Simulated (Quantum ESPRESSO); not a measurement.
NaLi(BH$_{4}$)$_{2}$, space group P-4 (No. 81):

```
LiNaB2H8
1.0
    4.28069     0.00000     0.00000
    0.00000     4.28069     0.00000
    0.00000     0.00000     5.56970
Li Na B H
1 1 2 8
Direct
  0.50000   0.50000   0.50000
  0.00000   0.00000   0.00000
  0.50000   0.50000   0.00000
  0.00000   0.00000   0.50000
  0.98924   0.23615   0.37617
  0.23615   0.01076   0.62383
  0.01076   0.76385   0.37617
  0.76385   0.98924   0.62383
  0.49306   0.26630   0.12676
  0.73370   0.49306   0.87324
  0.50694   0.73370   0.12676
  0.26630   0.50694   0.87324
```
The cell was made here from a computed Materials Project entry: one of 2 Na replaced by Li, cell and atoms relaxed (PBE without dispersion, pw.x of a modified build of Quantum ESPRESSO, symmetry kept). The parent is NaBH4 in P-42₁c; whether this form has been observed was not checked. The swapped cell is a model, not a known phase. Stability against distortions was not tested.

```
site  Wyckoff letter  site symmetry
----  --------------  -------------
Li                 d             -4
Na                 a             -4
B1                 c             -4
B2                 b             -4
H1                 h              1
H2                 h              1
```

Cores are frozen. Against all-electron runs on small test molecules, this scheme's |Vzz| missed by −3 to +1 % on H. Na had no test against all-electron runs.

Task: Where does symmetry force the field gradient to vanish or to be axial, and what does the PAW reconstruction of the field gradient on a scalar-relativistic PBE ground state (Quantum ESPRESSO, JTH datasets) give?

Result: 
| site | by symmetry | Vzz (a.u.) | η_Q |
|---|---|---|---|
| Li | axial, η = 0 (an axis of order 3 or more) | under 0.02 | – |
| Na | axial, η = 0 (an axis of order 3 or more) | -0.084 | 0.00 |
| B1 | axial, η = 0 (an axis of order 3 or more) | under 0.02 | – |
| B2 | axial, η = 0 (an axis of order 3 or more) | under 0.02 | – |
| H1 | η is free | 0.178 | 0.05 |
| H2 | η is free | 0.177 | 0.02 |
